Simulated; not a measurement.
SrMgF4 in space group Cmc2_1 (No. 36; Pearson symbol oS24) at seven volumes, plane-wave PAW PBEsol, shape and atoms relaxed at each. One row is withheld.

```tsv
V (Å³/atom)	P (GPa)	gap on the k-mesh (eV)
12.094	?	?
12.493	4.65	7.12
12.892	2.18	6.98
13.290	0.00	6.81
13.689	-1.87	6.65
14.088	-3.48	6.50
14.486	-4.85	6.35
```

### Question
Fit the shown pressures and predict the withheld one.

### Answer
P = (3/2)B₀(x^(7/2) − x^(5/2))[1 + (3/4)(B′ − 4)(x − 1)] with x = (V₀/V)^(2/3). Least squares on the six rows gives V₀ = 13.291 Å³/atom, B₀ = 66.7 GPa, B′ = 3.90. At V = 12.094, x = 1.0649 and P = 7.57 GPa. The run itself gave 7.49 GPa.

### Question
Do the same for the gap.

### Answer
A parabola in y = ln(V/V₀) gives E_g = 6.81 + (-5.2)y + (-2)y² eV; at y = -0.0944 that is 7.28 eV. The run gave 7.28 eV.

The workflow started from a Materials Project entry (that database holds measured and hypothetical structures alike); the Crystallography Open Database files this formula in space group No. 36, but the cells were not matched. Whether it is the stable phase at ambient conditions was not checked. The cell was relaxed with PBEsol under the symmetry of its start; of distortions, only those at the zone centre were tested. Spin–orbit coupling is left out wherever it is not named.

Potentials: the later of the program's two PAW sets.
